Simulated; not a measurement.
TaP:
Space group I4₁md (No. 109); a = 3.3233 Å, b = 3.3233 Å, c = 11.3952 Å, α = 90.00°, β = 90.00°, γ = 90.00°

| atom | site | symmetry | x | y | z |
|---|---|---|---|---|---|
| Ta | 4a | 2mm. | 0.0000 | 0.0000 | 0.9996 |
| P | 4a | 2mm. | 0.0000 | 0.0000 | 0.4164 |
(The calculation used a cell of 4 atoms; values per cell refer to that cell.)

Relaxed with r²SCAN.

### Question
Which orbitals make up the states near the Fermi level in r²SCAN in a plane-wave PAW code?

### Answer
Within 0.5 eV of the Fermi level: Ta 5d 84 %, P 3p 11 %. Projections are on Löwdin-orthogonalised atomic valence shells; empty p or d shells of many metals are not among them.

### Question
Tabulate the density of states.

### Answer
States/eV per cell of 4 atoms, in 0.25 eV bins, energy from the Fermi level.

| E (eV) | total | Ta 5d | P 3p | Ta 6s |
|---|---|---|---|---|
| -7.85 | 0.02 | 0.00 | 0.01 | 0.00 |
| -7.60 | 0.50 | 0.09 | 0.28 | 0.09 |
| -7.35 | 0.74 | 0.15 | 0.42 | 0.11 |
| -7.10 | 1.09 | 0.26 | 0.62 | 0.14 |
| -6.85 | 1.36 | 0.36 | 0.76 | 0.15 |
| -6.60 | 1.80 | 0.51 | 1.01 | 0.18 |
| -6.35 | 2.63 | 0.80 | 1.48 | 0.22 |
| -6.10 | 3.02 | 1.07 | 1.66 | 0.16 |
| -5.85 | 1.54 | 0.53 | 0.83 | 0.09 |
| -5.60 | 0.99 | 0.33 | 0.53 | 0.06 |
| -5.35 | 1.46 | 0.44 | 0.86 | 0.05 |
| -5.10 | 2.08 | 0.65 | 1.22 | 0.08 |
| -4.85 | 2.16 | 0.72 | 1.25 | 0.07 |
| -4.60 | 2.48 | 0.82 | 1.45 | 0.08 |
| -4.35 | 2.47 | 0.90 | 1.39 | 0.06 |
| -4.10 | 2.53 | 0.99 | 1.37 | 0.05 |
| -3.85 | 2.61 | 1.06 | 1.41 | 0.05 |
| -3.60 | 3.70 | 1.45 | 2.07 | 0.06 |
| -3.35 | 3.50 | 1.42 | 1.91 | 0.06 |
| -3.10 | 3.47 | 1.47 | 1.86 | 0.04 |
| -2.85 | 3.18 | 1.49 | 1.56 | 0.04 |
| -2.60 | 2.44 | 1.23 | 1.11 | 0.03 |
| -2.35 | 1.50 | 0.83 | 0.60 | 0.02 |
| -2.10 | 0.77 | 0.45 | 0.29 | 0.01 |
| -1.85 | 1.95 | 1.46 | 0.33 | 0.05 |
| -1.60 | 2.22 | 1.68 | 0.36 | 0.06 |
| -1.35 | 3.48 | 2.63 | 0.40 | 0.24 |
| -1.10 | 2.92 | 2.24 | 0.36 | 0.11 |
| -0.85 | 3.25 | 2.56 | 0.38 | 0.08 |
| -0.60 | 1.30 | 1.03 | 0.20 | 0.01 |
| -0.35 | 0.65 | 0.52 | 0.10 | 0.00 |
| -0.10 | 0.19 | 0.16 | 0.02 | 0.00 |
| 0.15 | 0.39 | 0.34 | 0.04 | 0.00 |
| 0.40 | 1.59 | 1.36 | 0.14 | 0.01 |
| 0.65 | 1.37 | 1.12 | 0.16 | 0.01 |
| 0.90 | 1.40 | 1.15 | 0.16 | 0.01 |
| 1.15 | 1.52 | 1.26 | 0.16 | 0.01 |
| 1.40 | 1.83 | 1.52 | 0.18 | 0.02 |
| 1.65 | 2.32 | 1.90 | 0.23 | 0.03 |
| 1.90 | 2.17 | 1.73 | 0.23 | 0.03 |
| 2.15 | 1.81 | 1.38 | 0.22 | 0.04 |
| 2.40 | 2.48 | 1.82 | 0.36 | 0.05 |
| 2.65 | 2.54 | 1.73 | 0.39 | 0.09 |
| 2.90 | 2.88 | 1.90 | 0.40 | 0.16 |
| 3.15 | 3.46 | 2.27 | 0.50 | 0.20 |
| 3.40 | 3.39 | 2.28 | 0.47 | 0.17 |
| 3.65 | 3.49 | 2.32 | 0.49 | 0.17 |
| 3.90 | 3.60 | 2.31 | 0.49 | 0.21 |
| 4.15 | 3.44 | 1.97 | 0.52 | 0.34 |
| 4.40 | 4.58 | 2.45 | 0.84 | 0.45 |

Space group I4_1md. The workflow started from a Materials Project entry (that database holds measured and hypothetical structures alike); the Crystallography Open Database copy checked does not list it. COD files the formula under space group No. 141, so this cell is another polymorph or a model. Whether it is the stable phase at ambient conditions was not checked. The cell was relaxed with r²SCAN under the symmetry of its start; its stability against distortions is not shown here. The run is not spin-polarised. A small band overlap can be real or an error of a semilocal functional. Scalar-relativistic: spin–orbit coupling is off unless named, which matters more the heavier the elements.

Potentials: the later of the program's two PAW sets.
